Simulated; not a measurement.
ZrN (rock salt, Fm-3m) at seven volumes, the unnamed program at the PBEsol level (PAW), scaled uniformly. One row is withheld.

```tsv
V (Å³/atom)	P (GPa)
10.734	30.99
11.088	18.97
11.441	8.73
11.795	0.00
12.149	?
12.503	-13.81
12.857	-19.22
```

**Question.** Fit the shown pressures and predict the withheld one.

**Answer.** P = (3/2)B₀(x^(7/2) − x^(5/2))[1 + (3/4)(B′ − 4)(x − 1)] with x = (V₀/V)^(2/3). Least squares on the six rows gives V₀ = 11.795 Å³/atom, B₀ = 268 GPa, B′ = 4.30. At V = 12.149, x = 0.9805 and P = -7.44 GPa. The run itself gave -7.45 GPa.

Symmetry was held in the PBEsol relaxation; of distortions, only those at the zone centre were tested. The run is not spin-polarised.

Potentials: the earlier of the program's two PAW sets. The files were generated under PBE; for other functionals the program regenerates the frozen cores, and for LDA and PBEsol the local potential too.
